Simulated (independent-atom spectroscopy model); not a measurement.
Model calculation of the angle-resolved photoelectron peak ratio of a uniform film on a substrate, with effective attenuation lengths from TPP-2M inelastic mean free paths (nominal band gaps) corrected for elastic scattering by the single-scattering albedo, Dirac-Hartree-Slater cross sections, magic-angle geometry in the dipole approximation. Angles are from the surface normal. Film NiO (6.66 g/cm³) on SiC (3.21 g/cm³), photon energy 1486.7 eV, peaks Ni 2p3/2 (film) and C 1s (substrate).

Attenuation lengths: 1.01 nm for the film peak in the film, 1.75 nm for the substrate peak in the film and 2.32 nm in the substrate.

Q: The model is R = R∞·[1 − exp(−d/(L_f cos θ))]/exp(−d/(L_s cos θ)), with L_f and L_s the lengths of the film and substrate peaks in the film, and R∞ = 6.945 the ratio of the two bulk signals. How thick is the film?

```tsv
emission angle (°)	film/substrate ratio
0	49.8
10	51.5
20	57.0
30	68.8
40	93.8
45	117
50	156
55	227
```

A: d = 3.5 nm. At normal emission 1 − exp(−d/L_f) = 0.969 and exp(−d/L_s) = 0.135, which gives R ≈ 49.8.
